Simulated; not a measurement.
Gd (bcc (W type), Im-3m) under volume change, DFT-PBEsol with PAW potentials, scaled uniformly.

```json
[
 {"V (Å³/atom)": "28.042", "E − E(relaxed) (meV/atom)": "?", "P (GPa)": "?"},
 {"V (Å³/atom)": "28.967", "E − E(relaxed) (meV/atom)": "13.3", "P (GPa)": "2.42"},
 {"V (Å³/atom)": "29.891", "E − E(relaxed) (meV/atom)": "3.2", "P (GPa)": "1.13"},
 {"V (Å³/atom)": "30.816", "E − E(relaxed) (meV/atom)": "0.0", "P (GPa)": "0.00"},
 {"V (Å³/atom)": "31.740", "E − E(relaxed) (meV/atom)": "?", "P (GPa)": "?"},
 {"V (Å³/atom)": "32.665", "E − E(relaxed) (meV/atom)": "11.1", "P (GPa)": "-1.86"},
 {"V (Å³/atom)": "33.589", "E − E(relaxed) (meV/atom)": "24.2", "P (GPa)": "-2.64"}
]
```

Problem. Some entries are withheld; supply them.

Solution. 
- 31.740, E − E(relaxed) (meV/atom): 2.9
- 31.740, P (GPa): -0.98
- 28.042, E − E(relaxed) (meV/atom): 31.6
- 28.042, P (GPa): 3.95

Problem. What does a third-order Birch–Murnaghan fit give for V₀, B₀ and B′?

Solution. V₀ = 30.81 Å³/atom, B₀ = 35.5 GPa, B′ = 3.5.

The workflow started from an entry of the Crystallography Open Database (COD), which files this formula under 2 space groups. It is not the phase usual at ambient conditions (space group No. 194). Symmetry was held in the PBEsol relaxation. At this level the phase is mechanically unstable. The final state is ferromagnetic, chosen from 3 collinear starts compared on coarse meshes (ties went to the first, and starts can fall back to one state), not a proven ground state. The 4f shell is in the valence, and the state reached may lie above the lowest one. No Hubbard U is applied. Spin–orbit coupling is left out wherever it is not named.

Potentials: the later of the program's two PAW sets.
